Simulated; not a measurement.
Sn (diamond, Fd-3m) at seven volumes, LDA in a plane-wave PAW code, scaled uniformly. One row is withheld.

```tsv
V (Å³/atom)	P (GPa)
30.862	5.30
31.879	3.20
32.896	?
33.914	0.00
34.931	-1.23
35.949	-2.26
36.966	-3.12
```

Problem. Fit the shown pressures and predict the withheld one.

Solution. P = (3/2)B₀(x^(7/2) − x^(5/2))[1 + (3/4)(B′ − 4)(x − 1)] with x = (V₀/V)^(2/3). Least squares on the six rows gives V₀ = 33.910 Å³/atom, B₀ = 44.6 GPa, B′ = 4.89. At V = 32.896, x = 1.0204 and P = 1.46 GPa. The run itself gave 1.46 GPa.

This is a known low-temperature phase of the composition, computed here at zero pressure and temperature. The LDA relaxation kept the symmetry of its start; phonons on a q-mesh show no instability. Scalar-relativistic: spin–orbit coupling is off unless named, which matters more the heavier the elements.

Potentials: the earlier of the program's two PAW sets. The files were generated under PBE; for other functionals the program regenerates the frozen cores, and for LDA and PBEsol the local potential too.
